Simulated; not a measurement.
The start is a relaxed AlNi3 cell deformed by the Cartesian strain tensor (xx, yy, zz, yz, xz, xy) = (-0.080, 0.036, 0.061, -0.066, -0.003, -0.029). The cell and all atomic positions are relaxed at zero pressure with PBEsol (plane waves to 420 eV, PAW, scalar-relativistic). The first steps use a coarse 10×9×9 k-mesh.

The start:
```
CELL_PARAMETERS angstrom
      3.23763    -0.10030    -0.00880
     -0.10030     3.64585    -0.23226
     -0.00880    -0.23226     3.73383
ATOMIC_POSITIONS crystal
  Al 0.00000 0.00000 0.00000
  Ni 0.00000 0.50000 0.50000
  Ni 0.50000 0.00000 0.50000
  Ni 0.50000 0.50000 0.00000
```
Spin-polarised start, with parallel moments on Ni.

### Question
How does the volume per atom move from start to end?

### Answer
-0.6 %, from 10.97 to 10.90 Å³/atom.

### Question
How do the shortest distances between atoms change?

### Answer
The closest pairs of elements (up to four, under 3.6 Å), start → end: Ni–Ni 2.37 → 2.49 Å; Al–Ni 2.37 → 2.49 Å; Al–Al 3.24 → 3.52 Å.

### Question
Is the relaxed structure metallic? Give its gap.

### Answer
No gap (metallic).

Final values are on a 13×13×13 k-mesh of the relaxed cell. Spin state reached: ferromagnetic (net 0.16 μB/atom), from parallel starting moments; other spin orders were not run from this start.

The run could not lose the symmetry of its start.

All atoms sit on sites fixed by symmetry, so only the cell could relax.
